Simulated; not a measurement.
Input file for the program:

Input:
```yaml
crystal:
  lattice:
    - [4.5256805268, 0.0, 0.0]
    - [-2.2628402634, 3.9193543056, 0.0]
    - [0.0, 0.0, 5.9521091529]
  atoms:
    - { symbol: Te, position: [0.2676787291, 0.0, 0.3333333333] }
    - { symbol: Te, position: [0.0, 0.2676787291, 0.6666666667] }
    - { symbol: Te, position: [0.7323212709, 0.7323212709, 0.0] }
kpoints:
  mp_grid: { grid: [7, 7, 5] }
basis: { xc_grid: 2 }
hamiltonian:
  xc: pbe
  pseudopotentials: { kind: paw }
scf:
  occupations: { method: gaussian, width: 0.01 }
relax:
  f_tol: 0.01
  max_steps: 60
  cell: { stress_tol: 0.004 }
output: { eigenvalues: true }
```

Output (shortened):

```
Pseudopotential: Te, paw, valence charge 16
Functional definition: PBE
Crystal: 3 atoms, lattice volume = 105.577 Å³
Basis set: ecut = 420 eV, 2053 PW (Γ), exchange–correlation on 64×64×80 points (8 copies of the dense FFT grid, shifted against one another)
Bands: 29, of which v1, the nominal top of the filled ones, is band 24 counted from 1 (23 counted from 0)
Symmetry: 6 space group operations
Space group: P3121 (ITA 152), of the structure as read, at distance tolerance 4.7e-5 Å
k-points: 32 of 245 (time reversal used)
SCF iter   1: F=—  HF=-20939.874944 eV  |F-HF|=—  |Δ(HF+E_count)|=         —  Δρ=1.18e-3  dr2=9.23e-4  ethr=1.77e-3  ⟨swp⟩=8.1  Hψ=4355  notcnv=0
preconditioner: auto → Resta (q_TF=auto, 2.392 Å⁻¹)
SCF iter   2: F=—  HF=-20939.873497 eV  |F-HF|=—  |Δ(HF+E_count)|=   1.45e-3  Δρ=6.83e-4  dr2=3.25e-4  ethr=1.92e-6  ⟨swp⟩=2.9  Hψ=2236  notcnv=0  defer=32
SCF iter   3: F=—  HF=-20939.873813 eV  |F-HF|=—  |Δ(HF+E_count)|=   3.16e-4  Δρ=3.65e-4  dr2=9.82e-5  ethr=6.78e-7  ⟨swp⟩=3.0  Hψ=1791  notcnv=0  defer=32
SCF iter   4: F=—  HF=-20939.873996 eV  |F-HF|=—  |Δ(HF+E_count)|=   1.82e-4  Δρ=6.50e-5  dr2=3.94e-6  ethr=2.05e-7  ⟨swp⟩=2.0  Hψ=1311  notcnv=0  defer=32
SCF iter   5: F=—  HF=-20939.873998 eV  |F-HF|=—  |Δ(HF+E_count)|=   2.66e-6  Δρ=2.82e-5  dr2=7.85e-7  ethr=8.20e-9  ⟨swp⟩=3.0  Hψ=1664  notcnv=0  defer=32
SCF iter   6: F=-20939.873998 eV  HF=-20939.873998 eV  |F-HF|=7.75e-9  |Δ(HF+E_count)|=   4.04e-8  Δρ=6.60e-6  dr2=6.04e-8  ethr=2.08e-10  ⟨swp⟩=8.0  Hψ=4428  notcnv=0
SCF 1 converged in 6 iterations: F = -20939.873998 eV  dr2 = 6.04e-8
relax step   1: F+E_penalty+E_count = -20939.87399833 eV  Δ(F+E_penalty+E_count) = +0.000e0 eV  max|allowed force component| = 9.633e-4 eV/Å  Δτ_max = 0.0000 Å  P = -0.010 GPa  Ω = 105.577 Å³  (6 SCF iters, dr2 threshold 1.00e-7 eV, accepted)
Crystal: 3 atoms, lattice volume = 105.530 Å³
iter 1 solved again at ethr=5.84e-10 eV; its pass at ethr=3.10e-3 eV (dr2=2.80e-7 eV) is discarded
SCF iter   1: F=—  HF=-20939.874006 eV  |F-HF|=—  |Δ(HF+E_count)|=         —  Δρ=1.44e-5  dr2=1.31e-7  ethr=5.84e-10  ⟨swp⟩=3.0  Hψ=5076  notcnv=0
preconditioner: auto → Resta (q_TF=auto, 2.393 Å⁻¹)
SCF iter   2: F=—  HF=-20939.874008 eV  |F-HF|=—  |Δ(HF+E_count)|=   1.57e-6  Δρ=7.75e-6  dr2=3.78e-8  ethr=2.73e-10  ⟨swp⟩=2.0  Hψ=1696  notcnv=0
SCF iter   3: F=—  HF=-20939.874008 eV  |F-HF|=—  |Δ(HF+E_count)|=   1.20e-8  Δρ=1.24e-6  dr2=1.35e-9  ethr=7.88e-11  ⟨swp⟩=2.0  Hψ=1165  notcnv=0
SCF iter   4: F=-20939.874008 eV  HF=-20939.874008 eV  |F-HF|=8.73e-11  |Δ(HF+E_count)|=   1.31e-9  Δρ=2.90e-7  dr2=7.70e-11  ethr=1.00e-12  ⟨swp⟩=5.1  Hψ=3110  notcnv=0
SCF 2 converged in 4 iterations: F = -20939.874008 eV  dr2 = 7.70e-11
relax step   2: F+E_penalty+E_count = -20939.87400766 eV  Δ(F+E_penalty+E_count) = -9.335e-6 eV  max|allowed force component| = 1.353e-3 eV/Å  Δτ_max = 0.0004 Å  P = +0.003 GPa  Ω = 105.530 Å³  energy of the carried Pulay correction = +7.057e-6 eV  (4 SCF …
Crystal: 3 atoms, lattice volume = 105.519 Å³
iter 1 solved again at ethr=2.18e-10 eV; its pass at ethr=3.10e-3 eV (dr2=1.05e-7 eV) is discarded
SCF iter   1: F=—  HF=-20939.874008 eV  |F-HF|=—  |Δ(HF+E_count)|=         —  Δρ=1.21e-5  dr2=9.75e-8  ethr=2.18e-10  ⟨swp⟩=3.0  Hψ=4987  notcnv=0
preconditioner: auto → Resta (q_TF=auto, 2.393 Å⁻¹)
SCF iter   2: F=—  HF=-20939.874010 eV  |F-HF|=—  |Δ(HF+E_count)|=   1.54e-6  Δρ=6.81e-6  dr2=3.10e-8  ethr=2.03e-10  ⟨swp⟩=1.0  Hψ=928  notcnv=0
SCF iter   3: F=—  HF=-20939.874010 eV  |F-HF|=—  |Δ(HF+E_count)|=  1.46e-10  Δρ=6.75e-7  dr2=4.26e-10  ethr=6.45e-11  ⟨swp⟩=2.0  Hψ=1216  notcnv=0
SCF iter   4: F=-20939.874010 eV  HF=-20939.874010 eV  |F-HF|=3.64e-11  |Δ(HF+E_count)|=  1.09e-10  Δρ=2.39e-7  dr2=5.50e-11  ethr=1.00e-12  ⟨swp⟩=5.3  Hψ=3764  notcnv=0
SCF 3 converged in 4 iterations: F = -20939.874010 eV  dr2 = 5.50e-11
relax step   3: F+E_penalty+E_count = -20939.87400998 eV  Δ(F+E_penalty+E_count) = -2.322e-6 eV  max|allowed force component| = 7.909e-5 eV/Å  Δτ_max = 0.0003 Å  P =  0.000 GPa  Ω = 105.519 Å³  energy of the carried Pulay correction = +8.673e-6 eV  (4 SCF …
Crystal: 3 atoms, lattice volume = 105.519 Å³
iter 1 solved again at ethr=3.55e-7 eV; its pass at ethr=3.10e-3 eV (dr2=1.71e-4 eV) is discarded
SCF iter   1: F=—  HF=-20939.874002 eV  |F-HF|=—  |Δ(HF+E_count)|=         —  Δρ=7.21e-7  dr2=5.72e-10  ethr=3.55e-7  ⟨swp⟩=3.0  Hψ=6693  notcnv=0
preconditioner: auto → Resta (q_TF=auto, 2.393 Å⁻¹)
SCF iter   2: F=—  HF=-20939.874002 eV  |F-HF|=—  |Δ(HF+E_count)|=   1.59e-8  Δρ=4.12e-7  dr2=1.31e-10  ethr=1.19e-12  ⟨swp⟩=4.2  Hψ=2715  notcnv=0
SCF iter   3: F=—  HF=-20939.874002 eV  |F-HF|=—  |Δ(HF+E_count)|=  4.37e-11  Δρ=2.75e-7  dr2=4.99e-11  ethr=2.73e-13 (applied; sched 1.00e-12)  ⟨swp⟩=2.1  Hψ=1698  notcnv=0
SCF iter   4: F=—  HF=-20939.874002 eV  |F-HF|=—  |Δ(HF+E_count)|=  1.09e-11  Δρ=5.96e-8  dr2=4.18e-12  ethr=1.04e-13 (applied; sched 1.00e-12)  ⟨swp⟩=2.0  Hψ=1696  notcnv=0
SCF iter   5: F=—  HF=-20939.874002 eV  |F-HF|=—  |Δ(HF+E_count)|=  3.64e-12  Δρ=2.80e-8  dr2=1.21e-12  ethr=8.70e-15 (applied; sched 1.00e-12)  ⟨swp⟩=2.7  Hψ=1536  notcnv=0
SCF iter   6: F=—  HF=-20939.874002 eV  |F-HF|=—  |Δ(HF+E_count)|=  7.28e-12  Δρ=1.56e-8  dr2=3.00e-13  ethr=2.53e-15 (applied; sched 1.00e-12)  ⟨swp⟩=2.4  Hψ=1381  notcnv=0
SCF iter   7: F=-20939.874002 eV  HF=-20939.874002 eV  |F-HF|=7.28e-12  |Δ(HF+E_count)|=  7.28e-12  Δρ=5.26e-9  dr2=3.53e-14  ethr=1.00e-12  ⟨swp⟩=5.0  Hψ=3000  notcnv=0
SCF 4 converged in 7 iterations: F = -20939.874002 eV  dr2 = 3.53e-14
relax step   4: F+E_penalty+E_count = -20939.87400167 eV  Δ(F+E_penalty+E_count) = +8.315e-6 eV  max|allowed force component| = 8.125e-5 eV/Å  Δτ_max = 0.0000 Å  P =  0.000 GPa  Ω = 105.519 Å³  stress off target by 2.89e-3 GPa  SCF on the basis re-selected at …
basis re-selected at this cell: Δ(F+E_penalty+E_count) = +8.315e-6 eV, ΔP = +0.000 GPa vs the last step
the relaxation is at rest under the 6 symmetry operations that the run kept from its start: a minimum is not shown …
SCF converged after 7 iterations
Stability not checked: this state was not tested for a lower state beside it, because too few of the mixer's solves of this state at the end of the SCF gave a …
Free energy (F): -20939.874002 eV
Harris-Foulkes:  -20939.874002 eV  (|F-HF|=7.28e-12)
Internal energy: -20939.874002 eV  (E = F + TS)
E sigma→0 (E₀):  -20939.874002 eV
Fermi energy:    8.380278 eV
--- Per-component energies (eV) ---
  E_band       = -819.997068
  E_kinetic    = 538.999230
  E_local      = -3923.333491  (includes V_loc(G=0)·N_el)
  E_nonlocal   = -931.371973
  E_hartree    = 2472.226586
  E_xc         = -371.618063
  E_vxc        = -310.557019  (∫ρ·V_xc dr)
  E_paw        = -13985.908924  (= ΣΔE_a)
  E_vpaw       = -1138.186436  (= ΣTr[D̂ρ^β])
  E_aug_tail   = -0.000555  (compensation charges beyond the density's cutoff)
  E_ewald      = -4738.866812
  E_smearing   =  0.000000  (= −TS)
  E_closure    = 0.000000  (closes the sum)
  Σ components = -20939.874002   (vs F -20939.874002, Δ=0.00e0)
  [band-id]    e_kinetic+e_local+e_nonlocal+2·e_hartree+e_vxc+e_vpaw+e_augmentation_tail = -819.997072   (vs E_band -819.997068, Δ=-4.00e-6)
--- Forces (eV/Å), atoms counted from 1 ---
  atom   1  Te     0.00008125     0.00000000     0.00000000
  atom   2  Te    -0.00004062     0.00007036     0.00000000
  atom   3  Te    -0.00004062    -0.00007036     0.00000000
  max |Σ_I F_I| component: 8.67e-18 eV/Å
--- Stress (GPa, compression-positive) ---
       -0.002028       0.000000       0.000000
        0.000000      -0.002028       0.000000
        0.000000       0.000000       0.002886
  P = ⅓ Tr σ = -0.0004 GPa (-0.004 kbar)
--- Band table (eV; the first three rows and the last of 32) ---
  k-point 0: bands = ["-29.1053", "-29.1053", "-29.0629", "-29.0600", "-29.0600", "-28.9961", "-28.9171", "-28.9144", "-28.9144", "-28.8847", "-28.8833", "-28.8833", "-28.8567", "-28.8344", "-28.8344", "-5.1425", "-1.9802", "-1.9802", "5.2412", "5.4944", …
  k-point 1: bands = ["-29.1182", "-29.0893", "-29.0649", "-29.0639", "-29.0519", "-29.0030", "-28.9172", "-28.9164", "-28.9119", "-28.8845", "-28.8842", "-28.8829", "-28.8535", "-28.8358", "-28.8346", "-5.0025", "-3.0235", "-0.9289", "4.9989", "5.3216", …
  k-point 2: bands = ["-29.1252", "-29.0755", "-29.0675", "-29.0674", "-29.0384", "-29.0198", "-28.9175", "-28.9174", "-28.9101", "-28.8850", "-28.8839", "-28.8832", "-28.8465", "-28.8399", "-28.8351", "-4.5879", "-3.9161", "-0.1748", "4.5307", "5.5182", …
  k-point 31: bands = ["-29.1242", "-29.0733", "-29.0668", "-29.0652", "-29.0372", "-29.0190", "-28.9192", "-28.9177", "-28.9083", "-28.8888", "-28.8823", "-28.8811", "-28.8579", "-28.8476", "-28.8219", "-3.6836", "-3.2440", "-1.7438", "3.2288", "3.4847", …
--- Relaxed structure (3 steps of the walk, 3 accepted, 1 SCFs on fresh bases) ---
  F+E_penalty+E_count = -20939.87400167 eV   max|allowed force component| = 8.125e-5 eV/Å   (the final SCF, on the basis selected at the relaxed cell)
  cell:  # Å, volume = 105.5187 Å³
    - [4.524930808852684, 0.0, 0.0]
    - [-2.262465404426342, 3.9187050308332925, 0.0]
    - [0.0, 0.0, 5.950796672940805]
  atoms:
    - { symbol: Te, position: [0.26782741396811166, 0.0, 0.3333333333333333] }
    - { symbol: Te, position: [-2.7764588128124764e-17, 0.2678274139681116, 0.6666666666666666] }
    - { symbol: Te, position: [0.7321725860318884, 0.7321725860318884, 0.0] }
```

Cost: very roughly 30 core-seconds on shared cores.

Space group P3_121 (trigonal Se type). Symmetry was held in the PBE relaxation. A crystal of weakly bound chains computed without a dispersion correction: the cell and the soft elastic constants depend strongly on that. Scalar-relativistic: spin–orbit coupling is off unless named, which matters more the heavier the elements.

Potentials: the later of the program's two PAW sets.

The program is a plane-wave DFT code.
